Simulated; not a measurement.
BAs₂ and its competing phases

The calculation used an electronic-structure code, DFT PBE, scalar-relativistic, plane waves, PAW. All cells share a 420 eV cutoff and Γ-centred k meshes spaced at most about 0.3 Å⁻¹ (about 0.25 or finer for metals, 2π included). No spin polarisation.

Energies over the elements count from the elements' standard structures at the same level, with no fitted energy shifts.

These are static total energies at zero pressure. Weakly bound directions are ill-defined at this level, which has no dispersion term (BAs2 I4/mmm). The reference form of As is held partly by dispersion forces, which this level lacks.

The competitors are the elements and 2 reference phases of this chemical system (from databases or known types: B6As, BAs), relaxed at the same level; other known phases may be missing.

The candidate was reached from: random cell.

```
B As
1.0
    -3.71515    3.71515    2.11150
     3.71515   -3.71515    2.11150
     3.71515    3.71515   -2.11150
B As
2 4
Direct
  0.69397 0.69397 0.00000
  0.30603 0.30603 0.00000
  0.00000 0.75501 0.75501
  0.00000 0.24499 0.24499
  0.75501 0.00000 0.75501
  0.24499 0.00000 0.24499
```

The lowest competing mixture at this composition:

```json
{"phase": "As", "space group": "-", "source": "element", "share of atoms": "0.6111", "ΔE_f (eV/atom)": "-0.0010"}
{"phase": "B6As", "space group": "R-3m (No. 166)", "source": "Materials Project", "share of atoms": "0.3889", "ΔE_f (eV/atom)": "-0.174"}
```

The lowest database cell of As (-0.0010) lies slightly below the reference, hence the non-zero entry.

Task: What are the hull's energy here, the candidate's formation energy and its margin?

Result: The hull lies at -0.068 eV/atom, the weighted sum of the last column. The candidate has 0.520 eV/atom, which is 0.59 eV/atom above it. The candidate matches no cell in the subsets of the Crystallography Open Database and the Materials Project at hand. A phase this far over the hull is unlikely to be made. It holds B–B pairs (shortest 1.64 Å) and As–As units of three or more atoms (shortest 2.57 Å).
